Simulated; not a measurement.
**CmAs: converged, but where?**

CmAs is taken as a measured crystal structure (space group Fm-3m, primitive cell doubled), 4 atoms in the cell. Source: COD entry 1008976; the sample's temperature and pressure aren't taken into account, and it need not be the stable phase.

These are results of DFT, HSE06, PAW, plane waves, scalar-relativistic (development build ahead of 0.2.0), not measurements.

```yaml
crystal:
  lattice:
    - [-2.9505, -5.901, -2.9505]
    - [-2.9505, 0.0, -2.9505]
    - [2.9505, 0.0, -2.9505]
  atoms:
    - { symbol: Cm, position: [0.0, 0.5, 0.5], spin: 2.8 }
    - { symbol: Cm, position: [0.5, 0.5, 0.0], spin: -2.8 }
    - { symbol: As, position: [0.0, 0.0, 0.0] }
    - { symbol: As, position: [0.5, 0.0, 0.5] }
magnetization:
  spin_polarized: true
hamiltonian:
  xc: hse06
  pseudopotentials: { kind: paw }
basis:
  ecutwfc: 420
kpoints:
  mp_grid: { grid: [3, 4, 3] }
scf:
  occupations: { method: fermi_dirac, width: 0.03 }
  lower_state_search: "off"
output:
  forces: true
  stress: true
  write_density: true
  write_potential: true
  elf: true
  volumetric_format: npy
```

The run was started with:
```sh
dft run input.yaml --threads 4 --pin off --max-ram 10240MiB --backend cpu --events-out ev --progress --plain --runs-dir out
```

Wall time and machine: 37 s on 4 threads of Intel(R) Xeon(R) 6975P-C (Granite Rapids), with other jobs on the host, peak memory 1.6 GiB.

The end of the output:

```
SCF 4 converged in 2 iterations: F = -42104.834087 eV  dr2 = 1.74e-9
  Residual-converged pass: ⟨swp⟩=2.0  Hψ=1836  notcnv=0  max |occ|·‖R‖ = 2.3e-6 eV (tolerance 2.4e-6 eV)  dr2=1.74e-9  dr2_m=2.80e-9  dr2_onsite=3.97e-9  max |Δocc| = 4.4e-14
hybrid outer 3: dexx = +3.919e-9 eV, tail = 1.70e-8 eV, Δε = 9.37e-5 eV (about 5.15e-5 eV left of the loop's levels), ΔF = 2.84e-29 eV/Å (tail inf)
the last iteration of the SCF fills more bands at one k-point than at another: 31 at σ=↑ k=0 and 34 at σ=↑ k=6; 31 at σ=↓ k=0 and 34 at σ=↓ k=6 (a band counts as filled where it holds over half of its capacity, the bands of one level by their mean; [...]
this state was not tested for a lower state beside it, because the functional holds exact exchange (a hybrid, or Hartree-Fock), whose exchange loop this test does not read (fock_operator); [...]
hybrid SCF converged: 3 outer / 13 inner (+17 warm-up), last move |dexx| = 3.92e-9 eV, tail = 1.70e-8 eV
Magnetization: 0.0000 μB (33.0000 up, 33.0000 down)
Absolute magnetization: 14.3239 μB (∫|ρ↑−ρ↓|, with the PAW one-centre terms)
Spin contamination: 7.0678 ħ² per cell (⟨S²⟩ above its minimum at these occupations)
Per-site moments (μB) at R_I (Å): [(6.8292, 1.2170), (-6.8292, 1.2170), (-0.0543, 1.2170), (0.0543, 1.2170)]
Free energy (F): -42104.834087 eV
Frozen-core exchange: fock
Harris-Foulkes:  -42104.834087 eV  (|F-HF|=1.54e-9)
Internal energy: -42104.833852 eV  (E = F + TS)
E sigma→0 (E₀):  -42104.833969 eV
Entropy (-TS):   -0.000235 eV (-0.059 meV/atom)
Fermi energy:    12.950286 eV
--- Forces (eV/Å), atoms counted from 1 ---
  atom   1  Cm     0.00000000     0.00000000     0.00000000
  atom   2  Cm     0.00000000     0.00000000    -0.00000000
  atom   3  As     0.00000000     0.00000000    -0.00000000
  atom   4  As    -0.00000000     0.00000000     0.00000000
--- Stress (GPa, compression-positive) ---
        1.767452       0.073839      -0.370451
        0.073839       1.273104       0.073839
       -0.370451       0.073839       1.767452
  P = ⅓ Tr σ = 1.6027 GPa (16.027 kbar)
  guard bands above this table: 5 of the run's 45 bands. The solve was not asked for them (output.publish_guard_bands: true or output.eigenvalues: true publishes all)
```

The mesh is coarse, so energy differences (and at times their sign) aren't converged. The mesh has less symmetry than the lattice, which lowers the symmetry of the run.

Spin–orbit coupling is left out, so orbital moments of the f shell are missing. Hybrids strongly overstate moments, exchange splitting and magnetic energies in itinerant metals. Pressures are approximate, as the exchange loop's threshold is loose for stress.

Site moments are taken inside atomic spheres and don't add up to the total.

**Question.** Would you trust this as the ground state? If a lower solution is known, describe it.

**Answer.** No, on this mesh. A state 18.4 meV/atom (0.074 eV per cell) lower exists in this cell: ferromagnetic, site moments Cm1 6.84, Cm2 6.84 μB, total 14.00 μB per cell, no gap on the k-mesh. It was reached from: parallel moments, default search level [Cm1 7.00, Cm2 7.00 μB]; the moments in brackets, symmetry off, plain SCF [Cm1 0.70, Cm2 0.70 μB]. This multiple of the primitive cell fits some opposed orders; other multiples fit others. Orders that need a larger cell or non-collinear spins weren't tried.
